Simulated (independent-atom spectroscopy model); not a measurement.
## Electron backscattering and penetration of CsTaP₂O₈

Material: CsTaP₂O₈, density 3.972 g/cm³ (from a DFT-relaxed cell). Monte Carlo simulation with 6000 electron tracks, free-atom Dirac elastic cross sections and the Joy-Luo stopping power; no straggling, secondaries or channelling.

Beam tilt 60° from the normal.

```tsv
beam (keV)	backscatter coefficient	mean exit energy / beam energy	depth holding 99 % of tracks (nm)	median deposition depth (nm)	radius holding 90 % of exits (nm)
3	0.46	0.73	100	25	66
7	0.49	0.76	380	96	240
50	0.54	0.80	9600	2600	5700
```

Run: 1.2 s of CPU time on 1 thread of Intel(R) Xeon(R) Processor @ 2.60GHz (shared host), peak memory 0.87 GiB.
